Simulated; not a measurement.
KCl (rock salt, Fm-3m) at seven volumes, PBE (plane waves, PAW), scaled uniformly. One row is withheld.

```tsv
V (Å³/atom)	P (GPa)	gap on the k-mesh (eV)
29.563	1.92	5.38
30.537	1.17	5.26
31.512	?	?
32.487	0.00	5.05
33.461	-0.45	4.95
34.436	-0.82	4.86
35.410	-1.14	4.78
```

### Question
Fit the shown pressures and predict the withheld one.

### Answer
P = (3/2)B₀(x^(7/2) − x^(5/2))[1 + (3/4)(B′ − 4)(x − 1)] with x = (V₀/V)^(2/3). Least squares on the six rows gives V₀ = 32.488 Å³/atom, B₀ = 16.2 GPa, B′ = 4.78. At V = 31.512, x = 1.0205 and P = 0.53 GPa. The run itself gave 0.53 GPa.

### Question
Do the same for the gap.

### Answer
A parabola in y = ln(V/V₀) gives E_g = 5.05 + (-3.3)y + (2)y² eV; at y = -0.0305 that is 5.15 eV. The run gave 5.15 eV.

The cell was relaxed with PBE under the symmetry of its start.

Potentials: the later of the program's two PAW sets.
